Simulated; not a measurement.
AlCo:
```xyz
4
Lattice="2.8417 0.0000 0.0000 0.0000 2.8417 0.0000 0.0000 0.0000 5.6128" Properties=species:S:1:pos:R:3 pbc="T T T"
Al     0.0000     0.0000     4.2096
Co     1.4208     1.4208     0.0000
Al     0.0000     0.0000     1.4032
Co     1.4208     1.4208     2.8064
```
Starting moments (μB, in the order of the atoms Al Co Al Co): 0.0 0.5 0.0 -0.5.

Relaxed with r²SCAN. Special points in fractions of this cell's reciprocal vectors: Γ (0.000, 0.000, 0.000); X (0.000, 0.500, 0.000); M (0.500, 0.500, 0.000); Z (0.000, 0.000, 0.500); R (0.000, 0.500, 0.500); A (0.500, 0.500, 0.500).

Task: List the band energies nearest the Fermi level at these points for DFT-r²SCAN with PAW potentials.

Result: In eV from the Fermi level; about four levels below and three above (degenerate sets whole), none deeper than 8.9 eV; points with the same levels are listed once.

```
k                            below                above
---  -----------------------------  -------------------
Γ ↑        -0.97 -0.82 -0.82 -0.72       0.61 6.44 6.44
X ↑        -1.66 -1.58 -0.70 -0.26       0.81 2.91 4.00
M ↑  -2.88 -2.88 -1.54 -1.54 -0.68  0.12 0.80 2.52 2.52
Z ↑        -1.19 -1.19 -0.95 -0.74  1.78 2.29 8.01 8.01
R ↑        -1.64 -1.41 -1.00 -0.19       1.00 6.05 6.15
A ↑  -3.64 -3.64 -2.12 -1.53 -0.68  0.04 0.04 0.38 0.38
```

Space group P4/mmm (nearly CsCl type). The cell lies within 0.08 Å of space group Pm-3m (CsCl type), so the lower symmetry may be a remainder of the relaxation or due to the spin order. The r²SCAN relaxation kept the symmetry of its start, as lowered by the spin order. Magnetic state: antiferromagnetic, chosen from 3 collinear starts compared on coarse meshes (ties went to the first, and starts can fall back to one state), not a proven ground state. Other orbital occupations within this spin state were not tried. Well-ordered CoAl is known as a paramagnet without magnetic order, so the moments here, and the splittings they cause in the levels, are probably an artefact of r²SCAN: meta-GGAs of the SCAN family are commonly reported to give too large moments in itinerant 3d metals. Point labels follow the cell of the run, doubled along c by the spin order, so bands of the CsCl-type cell are folded.

Potentials: the later of the program's two PAW sets.
